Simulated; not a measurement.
Cr:
```xyz
2
Lattice="2.8325 0.0000 0.0000 0.0000 2.8325 0.0000 0.0000 0.0000 2.8325" Properties=species:S:1:pos:R:3 pbc="T T T"
Cr     0.0000     0.0000     0.0000
Cr     1.4162     1.4162     1.4162
```
The run is spin-polarised.

This is the PBE+D3(BJ)-relaxed structure.

Q: All from the unnamed program at the PBE+D3(BJ) level (PAW), unless another level is named. Estimate the magnetic order.

A: antiferromagnetic.

Space group Im-3m (bcc (W type)). The cell was relaxed with PBE+D3(BJ) under the symmetry of its start, as lowered by the spin order. Spin order of the final state: antiferromagnetic, chosen from 4 collinear starts compared on coarse meshes (ties went to the first, and starts can fall back to one state), not a proven ground state. Textbook magnetic order: a spin-density-wave antiferromagnet. The pairwise dispersion correction was not fitted to metals.

Potentials: the later of the program's two PAW sets.
